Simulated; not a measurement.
A starting guess for ZrS$_{2}$:

```yaml
crystal:
  lattice:
    - [0.00000, 3.04232, 3.04232]
    - [3.04232, 0.00000, 3.04232]
    - [3.04232, 3.04232, 0.00000]
  atoms:
    - { symbol: Zr, position: [0.00000, 0.00000, 0.00000] }
    - { symbol: S, position: [0.25000, 0.25000, 0.25000] }
    - { symbol: S, position: [0.75000, 0.75000, 0.75000] }
```

Question: What pressure does PBE (plane waves, PAW) find here?

Answer: 10.5 GPa.

Question: Cell and atoms are relaxed under the start's symmetry. What changes?

Answer: The volume grows by 9.1 % and the energy changes by -53 meV/atom; space group Fm-3m. Structure at the end of this first relaxation, on a coarse k-mesh:
```yaml
crystal:
  lattice:
    - [0.00000, 3.13153, 3.13153]
    - [3.13153, 0.00000, 3.13153]
    - [3.13153, 3.13153, 0.00000]
  atoms:
    - { symbol: Zr, position: [0.00000, 0.00000, 0.00000] }
    - { symbol: S, position: [0.25000, 0.25000, 0.25000] }
    - { symbol: S, position: [0.75000, 0.75000, 0.75000] }
```

A made-up cell: these elements were put on the sites of a structure type; neither database checked (COD, Materials Project) lists it. Whether it is the stable phase at ambient conditions was not checked. The PBE relaxation kept the symmetry of its start; whether a distortion lowers the energy is not shown. The run is not spin-polarised.

Potentials: the later of the program's two PAW sets.
